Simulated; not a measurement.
A starting guess for Si2Mo:

```
CELL_PARAMETERS angstrom
      0.00000     4.08346     4.22344
      2.37092     0.00000     4.22344
      2.37092     4.08346     0.00000
ATOMIC_POSITIONS crystal
  Si 0.66350 0.33650 0.66350
  Si 0.33650 0.66350 0.33650
  Si 0.58650 0.91350 0.58650
  Si 0.91350 0.58650 0.91350
  Mo 0.00000 0.00000 0.00000
  Mo 0.25000 0.25000 0.25000
```

### Question
What pressure does r²SCAN (plane waves, PAW) find here?

### Answer
-3.4 GPa.

### Question
Cell and atoms are relaxed under the start's symmetry. What changes?

### Answer
The volume shrinks by 2.4 % and the energy changes by -25 meV/atom; space group Fddd. Structure at the end of this first relaxation, on a coarse k-mesh:
```
CELL_PARAMETERS angstrom
      0.00000     3.99431     4.36591
      2.28797     0.00000     4.36591
      2.28797     3.99431     0.00000
ATOMIC_POSITIONS crystal
  Si 0.66393 0.33607 0.66393
  Si 0.33607 0.66393 0.33607
  Si 0.58607 0.91393 0.58607
  Si 0.91393 0.58607 0.91393
  Mo 0.00000 0.00000 0.00000
  Mo 0.25000 0.25000 0.25000
```

The cell is a constructed one: a structure type filled with these elements; neither database checked (COD, Materials Project) lists it. It is not the phase usual at ambient conditions (space group No. 139). The r²SCAN relaxation kept the symmetry of its start; its stability against distortions is not shown here. No spin polarisation was allowed.

Potentials: the later of the program's two PAW sets.
